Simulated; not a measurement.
CdCl$_{2}$:
```
CdCl2
1.0
    1.88333     1.08734     5.67032
   -1.88333     1.08734     5.67032
    0.00000    -2.17468     5.67032
Cd Cl
1 2
Cartesian
  0.00000   0.00000   0.00000
  0.00000   0.00000  12.75624
  0.00000   0.00000   4.25473
```

Relaxed with LDA. Special points in fractions of this cell's reciprocal vectors: Γ (0.000, 0.000, 0.000); T (0.500, 0.500, 0.500); H2 (0.809, 0.191, 0.500); H0 (0.500, -0.191, 0.191); L (0.500, 0.000, 0.000); S0 (0.346, -0.346, 0.000); S2 (0.654, 0.000, 0.346); F (0.500, 0.000, 0.500).

### Question
List the band energies nearest the valence-band maximum at these points for the unnamed program at the LDA level (PAW).

### Answer
In eV from the valence-band maximum; about four levels below and three above (degenerate sets whole), none deeper than 8.9 eV; points with the same levels are listed once.

```json
[
 {"k": "Γ", "below": "-0.77 -0.77 -0.28 -0.25 -0.25", "above": "3.33 5.76 8.77 8.77"},
 {"k": "T", "below": "-0.94 -0.94 -0.10 -0.10", "above": "4.64 5.92 9.16 9.16"},
 {"k": "H2", "below": "-2.31 -1.94 -0.58 -0.41", "above": "5.22 7.76 8.29"},
 {"k": "L", "below": "-1.85 -1.68 -0.82 -0.43", "above": "4.98 7.07 9.02"},
 {"k": "S0", "below": "-2.53 -1.93 -0.58 -0.44", "above": "5.25 7.92 8.24"},
 {"k": "F", "below": "-1.92 -1.36 -0.09 0.00", "above": "4.24 6.24 8.55"}
]
```

Space group R-3m. The workflow started from a Materials Project entry (that database holds measured and hypothetical structures alike); the Crystallography Open Database files this formula in space group No. 166, but the cells were not matched. Its standing as an ambient phase is unchecked. The cell was relaxed with LDA under the symmetry of its start; its stability against distortions is not shown here. A crystal of weakly bound layers computed without a dispersion correction: the cell and the soft elastic constants depend strongly on that. Scalar-relativistic: spin–orbit coupling is off unless named, which matters more the heavier the elements.

Potentials: the later of the program's two PAW sets.
